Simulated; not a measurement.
In DFT-PBEsol with PAW potentials, Pd in the diamond structure (Fd-3m) relaxes to a = 5.684 Å. Pd has 4 nearest neighbours from 2.46 Å (tetrahedral).

Electronic character: metallic (no gap). Gap from PBEsol with spin–orbit coupling: none (metallic).

The bulk modulus is 83.9 GPa. The relaxed-ion elastic constants in GPa are C11 = 58.5, C12 = 96.9, C44 = -26.6. The highest mode at Γ lies at 210 cm^-1.

The start of the workflow was typed in or built on a structure type; neither database checked (COD, Materials Project) lists it. It is not the phase usual at ambient conditions (space group No. 225). The cell was relaxed with PBEsol under the symmetry of its start. At this level the phase is mechanically unstable. No spin polarisation was allowed. As this level gives no gap, shear constants depend on the k-mesh and smearing (Fermi–Dirac, 0.1 eV here). As this level gives no gap, phonon frequencies hold no LO–TO term and depend on the k-mesh and smearing (Fermi–Dirac, 0.1 eV here). Spin–orbit coupling is left out wherever it is not named.

Potentials: the earlier of the program's two PAW sets. The files were generated under PBE; for other functionals the program regenerates the frozen cores, and for LDA and PBEsol the local potential too.
